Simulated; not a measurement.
ZrO2:
```cif
data_O16Zr8
_chemical_formula_sum 'Zr8 O16'
_space_group_name_H-M_alt 'Pbca'
_space_group_IT_number 61
_space_group_name_Hall '-P 2ac 2ab'
_cell_length_a 5.07130
_cell_length_b 10.04427
_cell_length_c 5.24856
_cell_angle_alpha 90.000
_cell_angle_beta 90.000
_cell_angle_gamma 90.000
loop_
_atom_site_label
_atom_site_type_symbol
_atom_site_symmetry_multiplicity
_atom_site_Wyckoff_symbol
_atom_site_fract_x
_atom_site_fract_y
_atom_site_fract_z
_atom_site_occupancy
Zr1 Zr 8 c 0.25255 0.11533 0.03494 1
O1 O 8 c 0.12793 0.20987 0.37504 1
O2 O 8 c 0.49770 0.47743 0.23878 1
```

Relaxed with PBEsol.

Which orbitals make up the states near the band edges at the PBEsol level (PAW)?

Top 1 eV of the valence band: O 2p 93 %. Bottom 1 eV of the conduction band: Zr 4d 87 %, O 2p 10 %. Projections are on Löwdin-orthogonalised atomic valence shells; empty p or d shells of many metals are not among them.

Tabulate the density of states.

States/eV per cell of 24 atoms, in 0.25 eV bins, energy from the valence-band maximum.

| E (eV) | total | O 2p | Zr 4d | O 2s |
|---|---|---|---|---|
| -5.31 | 0.00 | 0.00 | 0.00 | 0.00 |
| -5.06 | 2.83 | 1.88 | 0.77 | 0.01 |
| -4.81 | 12.15 | 8.24 | 3.21 | 0.06 |
| -4.56 | 17.34 | 11.85 | 4.71 | 0.09 |
| -4.31 | 21.38 | 14.74 | 5.75 | 0.12 |
| -4.06 | 24.96 | 17.25 | 6.81 | 0.13 |
| -3.81 | 16.74 | 11.93 | 4.04 | 0.15 |
| -3.56 | 14.60 | 10.85 | 2.94 | 0.15 |
| -3.31 | 17.30 | 13.06 | 3.31 | 0.19 |
| -3.06 | 18.86 | 14.53 | 3.25 | 0.24 |
| -2.81 | 16.85 | 13.22 | 2.70 | 0.20 |
| -2.56 | 16.51 | 13.19 | 2.39 | 0.22 |
| -2.31 | 16.30 | 13.27 | 2.20 | 0.18 |
| -2.06 | 21.59 | 17.69 | 2.96 | 0.21 |
| -1.81 | 25.74 | 21.55 | 3.20 | 0.22 |
| -1.56 | 19.32 | 16.55 | 2.04 | 0.14 |
| -1.31 | 23.27 | 20.40 | 1.98 | 0.16 |
| -1.06 | 22.01 | 19.69 | 1.56 | 0.13 |
| -0.81 | 21.94 | 19.99 | 1.31 | 0.10 |
| -0.56 | 25.44 | 23.53 | 1.24 | 0.10 |
| -0.31 | 23.76 | 22.37 | 0.86 | 0.09 |
| -0.06 | 5.09 | 4.89 | 0.11 | 0.01 |
| 0.19 | 0.00 | 0.00 | 0.00 | 0.00 |
| 0.44 | 0.00 | 0.00 | 0.00 | 0.00 |
| 0.69 | 0.00 | 0.00 | 0.00 | 0.00 |
| 0.94 | 0.00 | 0.00 | 0.00 | 0.00 |
| 1.19 | 0.00 | 0.00 | 0.00 | 0.00 |
| 1.44 | 0.00 | 0.00 | 0.00 | 0.00 |
| 1.69 | 0.00 | 0.00 | 0.00 | 0.00 |
| 1.94 | 0.00 | 0.00 | 0.00 | 0.00 |
| 2.19 | 0.00 | 0.00 | 0.00 | 0.00 |
| 2.44 | 0.00 | 0.00 | 0.00 | 0.00 |
| 2.69 | 0.00 | 0.00 | 0.00 | 0.00 |
| 2.94 | 0.00 | 0.00 | 0.00 | 0.00 |
| 3.19 | 0.00 | 0.00 | 0.00 | 0.00 |
| 3.44 | 0.00 | 0.00 | 0.00 | 0.00 |
| 3.69 | 0.43 | 0.03 | 0.38 | 0.00 |
| 3.94 | 5.83 | 0.47 | 5.16 | 0.05 |
| 4.19 | 9.99 | 1.01 | 8.65 | 0.10 |
| 4.44 | 15.40 | 1.62 | 13.21 | 0.21 |
| 4.69 | 22.81 | 2.11 | 19.82 | 0.33 |
| 4.94 | 11.55 | 1.31 | 9.72 | 0.21 |
| 5.19 | 18.99 | 2.48 | 15.44 | 0.39 |
| 5.44 | 19.57 | 2.74 | 15.53 | 0.57 |
| 5.69 | 20.30 | 3.11 | 15.81 | 0.63 |
| 5.94 | 13.84 | 1.76 | 10.98 | 0.62 |
| 6.19 | 11.62 | 1.36 | 9.01 | 0.76 |
| 6.44 | 9.06 | 1.13 | 6.88 | 0.60 |
| 6.69 | 9.98 | 1.69 | 7.11 | 0.53 |
| 6.94 | 12.54 | 2.23 | 8.96 | 0.59 |
| 7.19 | 9.61 | 1.80 | 6.70 | 0.49 |
| 7.44 | 18.16 | 2.94 | 12.55 | 1.44 |
| 7.69 | 18.66 | 3.18 | 12.59 | 1.54 |
| 7.94 | 16.33 | 3.08 | 10.88 | 1.27 |
| 8.19 | 14.76 | 3.03 | 9.38 | 1.08 |
| 8.44 | 7.65 | 1.67 | 4.58 | 0.53 |

The first step of the workflow began from a Materials Project structure, measured or hypothetical; the Crystallography Open Database copy checked does not list it. It is not the phase usual at ambient conditions (space group No. 14). Symmetry was held in the PBEsol relaxation; its stability against distortions is not shown here. No spin polarisation was allowed. Spin–orbit coupling is left out wherever it is not named.

Potentials: the earlier of the program's two PAW sets. The files were generated under PBE; for other functionals the program regenerates the frozen cores, and for LDA and PBEsol the local potential too.
